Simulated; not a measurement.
How far is this Be4H from the hull?

All numbers below come from DFT PBE, scalar-relativistic, plane waves, PAW. All cells share a 420 eV cutoff and Γ-centred k meshes spaced at most about 0.3 Å⁻¹ (about 0.25 or finer for metals, 2π included). No spin polarisation.

Energies over the elements count from the elements' standard structures at the same level (H₂ as a molecule), with no fitted energy shifts.

These are static total energies at zero pressure. With hydrogen, zero-point motion can shift formation energies by some tens of meV/atom.

The competitors are the elements and 1 reference phase of this chemical system (from databases or known types: BeH2), relaxed at the same level; other known phases may be missing.

The candidate was reached from: a relaxed cell, shaken at random and relaxed again.

```cif
data_structure
_symmetry_space_group_name_H-M 'P-1'
_symmetry_Int_Tables_number 2
_cell_length_a 2.2218
_cell_length_b 3.8285
_cell_length_c 9.9107
_cell_angle_alpha 81.828
_cell_angle_beta 83.757
_cell_angle_gamma 89.995
_cell_volume 82.94
loop_
_atom_site_label
_atom_site_type_symbol
_atom_site_symmetry_multiplicity
_atom_site_Wyckoff_symbol
_atom_site_fract_x
_atom_site_fract_y
_atom_site_fract_z
_atom_site_occupancy
Be1 Be 2 i 0.38525 0.51804 0.72103 1
Be2 Be 2 i 0.88869 0.01262 0.71390 1
Be3 Be 2 i 0.20344 0.38269 0.09609 1
Be4 Be 2 i 0.70597 0.88285 0.09087 1
H1 H 2 i 0.56920 0.78190 0.37304 1
```

**Question.** Where does it stand against these competitors?

**Answer.** Not stable. Its formation energy is 0.142 eV/atom. The lowest competing mixture at this composition is this:

```csv
phase,space group,source,share of atoms,ΔE_f (eV/atom)
Be,-,element,0.7000,0.000
BeH2,Ibam (No. 72),Materials Project,0.3000,-0.053
```

The mixture lies at -0.016 eV/atom, and the candidate lies 158 meV/atom above it. The candidate matches no cell in the subsets of the Crystallography Open Database and the Materials Project at hand. It is metastable at best. Whether it is a true minimum wasn't tested by phonons.
